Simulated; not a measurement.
## Hypothetical Te (diamond), frozen-phonon scan

Starting cell, hypothetical Te (diamond):

```
Te
1.0
    0.00000     3.59265     3.59265
    3.59265     0.00000     3.59265
    3.59265     3.59265     0.00000
Te
2
Direct
  0.25000   0.25000   0.25000
  0.00000   0.00000   0.00000
```

The atoms are displaced by Q × the pattern below (from a DFPT mode at Γ, largest move 1; Q in Å), at fixed cell. It is one choice among 3 degenerate patterns.

| atom | x | y | z |
|---|---|---|---|
| Te1 | 0.000 | 0.000 | 1.000 |
| Te2 | 0.000 | 0.000 | -1.000 |

The numbers are results of PBE (plane waves to 420 eV, PAW, scalar-relativistic), not measurements. k mesh 11×11×11 (Γ-centred), Fermi-Dirac smearing 0.05 eV. Energies are smeared free energies. Compression counts positive. With partly filled bands, energies and forces of such displacements shift with the k mesh and the smearing. Spin-orbit coupling is left out, though Te is heavy. Te was placed on the diamond prototype; in this space group it isn't among the measured cells at hand, so it is a hypothetical phase, unless it forms under other conditions. Te was relaxed with its symmetry unable to fall. The zero of ΔE is the undisplaced structure.

```tsv
Q (Å)	ΔE (meV/cell)	P (GPa)	−dE/dQ from forces (eV/Å)
-0.660	550	6.4	2.230
-0.550	282	4.7	2.732
-0.440	-15	2.9	2.342
-0.330	-205	1.4	1.046
-0.220	-239	0.4	-0.520
-0.110	-107	0.0	-1.616
0.000	0	0.0	0.000
0.110	-107	0.0	1.616
0.220	-239	0.4	0.520
0.330	-205	1.4	-1.046
0.440	-15	2.9	-2.342
0.550	282	4.7	-2.732
0.660	550	6.4	-2.230
```

Key numbers:

The energy at Q = 0.660 Å comes out as 550 meV/cell, the forces place the minima between 0.22 and 0.33 Å from zero, and the lowest computed points, at Q = ±0.220 Å, lie 239 meV/cell below the undisplaced structure, so the well is at least that deep, cell held fixed. Space group of the distorted cell: Imma (No. 74), lowered from Fd-3m. Symmetry of the curve: even: the same for both signs. Shape of the curve: a double well: the undisplaced structure is a maximum between two minima.

(A displaced cell: forces are minus the slopes of the energy, force constants its curvatures, and phonons follow from these.)
